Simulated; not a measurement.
AlP:
```
CELL_PARAMETERS angstrom
      0.00000     2.73522     2.73522
      2.73522     0.00000     2.73522
      2.73522     2.73522     0.00000
ATOMIC_POSITIONS crystal
  P  0.75000 0.75000 0.75000
  Al 0.00000 0.00000 0.00000
```

Relaxed with PBEsol.

Question: Give charges and volumes of the independent atoms from Bader basins, DFT-PBEsol with PAW potentials.

Answer: 

| atom | Bader charge (e) | Bader volume (Å³) |
|---|---|---|
| P1 | -2.08 | 34.0 |
| Al2 | +2.08 | 7.0 |

Space group F-43m (zinc blende). The PBEsol relaxation kept the symmetry of its start.

Potentials: the later of the program's two PAW sets.
